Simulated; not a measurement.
LiF:
Space group F-43m (No. 216); a = b = c = 4.3101 Å, α = β = γ = 90.00°

```json
[
 {"atom": "Li", "site": "4a", "symmetry": "-43m", "x": "0.0000", "y": "0.0000", "z": "0.0000"},
 {"atom": "F", "site": "4d", "symmetry": "-43m", "x": "0.7500", "y": "0.7500", "z": "0.7500"}
]
```
(The calculation used a cell of 2 atoms; values per cell refer to that cell.)

Relaxed with PBEsol.

Question: Give the optical modes at the zone centre with their infrared activity from DFPT, the unnamed program at the PBEsol level (PAW).

Answer: Transverse frequencies, without the LO–TO term; a row sums one degenerate level.

```
ω (cm⁻¹)  degeneracy  IR ((D/Å)²/amu)  activity  symmetry
--------  ----------  ---------------  --------  --------
432                3            13.18        IR        T2
```

Question: How high does the top mode go among those that the LO–TO term moves?

Answer: 658 cm⁻¹ for q along x.

The start of the workflow was typed in or built on a structure type; neither database checked (COD, Materials Project) lists it. It is not the phase usual at ambient conditions (space group No. 225). Symmetry was held in the PBEsol relaxation; phonons on a q-mesh show no instability.

Potentials: the earlier of the program's two PAW sets. The files were generated under PBE; for other functionals the program regenerates the frozen cores, and for LDA and PBEsol the local potential too.
